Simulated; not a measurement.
TiSeS (P3m1) was relaxed and computed twice (plane waves, PAW), once with LDA and once with r²SCAN+D4.

```json
[
 {"": "cell", "run 1": "a = 3.373 Å, b = 3.373 Å, c = 5.671 Å, α = 90.00°, β = 90.00°, γ = 120.00°", "run 2": "a = 3.478 Å, b = 3.478 Å, c = 5.992 Å, α = 90.00°, β = 90.00°, γ = 120.00°"},
 {"": "ΔH_f (eV/atom)", "run 1": "-1.28", "run 2": "-1.42"},
 {"": "B₀ by P(V) fit (GPa)", "run 1": "38.8", "run 2": "26.6"},
 {"": "highest Γ mode, no LO–TO term (cm⁻¹)", "run 1": "362", "run 2": "359"}
]
```

**Question.** Which run used which functional?

**Answer.** Run 1 is LDA, run 2 is r²SCAN+D4.

Standing as an ambient phase not checked: TiSeS, P3m1 (Ti on 1b, Se on 1c, S on 1a). Weakly bound layers, chains or molecules computed without a dispersion correction, so cells and soft constants are ill determined: TiSeS, P3m1 (Ti on 1b, Se on 1c, S on 1a) with LDA. All cells were relaxed under the symmetry of their starts (and spin orders); stability against distortions was not tested throughout. Rows with no word on spin ran without spin polarisation. Spin–orbit coupling is left out wherever it is not named.

Potentials: the later of the program's two PAW sets.

The program is a plane-wave DFT code.

Formation energies count from the lowest solids of the elements computed at the same level, not from gases.
